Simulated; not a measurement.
Hypothetical YSi (rock salt) is sheared across one {100} plane: the third cell vector gains the shift, so faults repeat every 8.7 Å. The cut lies between planes 2.91 Å apart; the cell height is held.

```
CELL_PARAMETERS angstrom
      4.11186     0.00000     0.00000
      0.00000     4.11186     0.00000
      2.05593     2.05593     8.72257
ATOMIC_POSITIONS crystal
  Si 0.00000 0.00000 0.83333
  Si 0.33333 0.33333 0.16667
  Si 0.66667 0.66667 0.50000
  Y  0.83333 0.83333 0.16667
  Y  0.16667 0.16667 0.50000
  Y  0.50000 0.50000 0.83333
```

In-plane vectors a = (4.112, 0.000) Å, b = (0.000, 4.112) Å, area 16.91 Å². The shift is s times the vector a (length 4.112 Å), so s = 1 restores the start. Atoms relax along the normal only. γ = [E(shift) − E(0)] / area.

These are PBE (plane waves to 420 eV, PAW, scalar-relativistic) values and carry that method's errors. k mesh 10×10×10 (Γ-centred), Fermi-Dirac smearing 0.05 eV. Energies are extrapolated to zero smearing. With partly filled bands, the k mesh leaves noise in γ, roughly 0.02 J/m² as judged from a few cases. Faults lie only 8.7 Å apart, and holding the cell height raises γ above its relaxed value. YSi is run without spin polarisation. YSi was placed on the rocksalt prototype; in this space group it isn't among the measured cells at hand, so it is a hypothetical phase, unless it forms under other conditions. YSi was relaxed with its symmetry unable to fall. γ is measured from zero shift. The last digit holds for this mesh only.

```json
[
 {"s": "0.000", "γ (J/m²)": "0.00"},
 {"s": "0.083", "γ (J/m²)": "0.01"},
 {"s": "0.167", "γ (J/m²)": "0.02"},
 {"s": "0.250", "γ (J/m²)": "-0.13"},
 {"s": "0.333", "γ (J/m²)": "withheld"},
 {"s": "0.417", "γ (J/m²)": "-1.13"},
 {"s": "0.500", "γ (J/m²)": "-1.34"},
 {"s": "0.583", "γ (J/m²)": "-1.13"},
 {"s": "0.667", "γ (J/m²)": "withheld"},
 {"s": "0.750", "γ (J/m²)": "-0.13"},
 {"s": "0.833", "γ (J/m²)": "0.02"},
 {"s": "0.917", "γ (J/m²)": "0.01"}
]
```

Q: Fit a Fourier form (three harmonics of 1 − cos and sin) to the given rows and predict γ at s = 0.667.

A: Least squares on the 10 given rows: γ = (-0.654)·[1 − cos(2πs)] + (0.271)·[1 − cos(4πs)] + (-0.028)·[1 − cos(6πs)], in J/m²; root-mean-square residual 0.013 J/m². At 0.667 the fit gives -0.57 J/m²; the calculation gives -0.61 J/m², so the interpolation is off by 0.04 (+6.6 %). 

(The slope of γ gives the shear force per area between the displaced halves; near zero shift its curvature is an elastic stiffness.)
